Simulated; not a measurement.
LiF:
```
LiF
1.0
    3.27292     0.00000     0.00000
   -1.63646     2.83443     0.00000
    0.00000     0.00000     3.99124
Li F
2 2
Cartesian
  0.00000   1.88962   0.99781
  1.63646   0.94481   2.99343
  0.00000   1.88962   2.99343
  1.63646   0.94481   0.99781
```

Relaxed with r²SCAN+D4.

### Question
Give charges and volumes of the independent atoms from Bader basins, the unnamed program at the r²SCAN+D4 level (PAW).

### Answer


```tsv
atom	Bader charge (e)	Bader volume (Å³)
Li1	+0.91	2.8
F3	-0.91	15.7
```

Space group P6_3/mmc. The start of the workflow was typed in or built on a structure type; neither database checked (COD, Materials Project) lists it. It is not the phase usual at ambient conditions (space group No. 225). Symmetry was held in the r²SCAN+D4 relaxation; its stability against distortions is not shown here. The volume moved by -42 % from the start of the relaxation.

Potentials: the later of the program's two PAW sets.
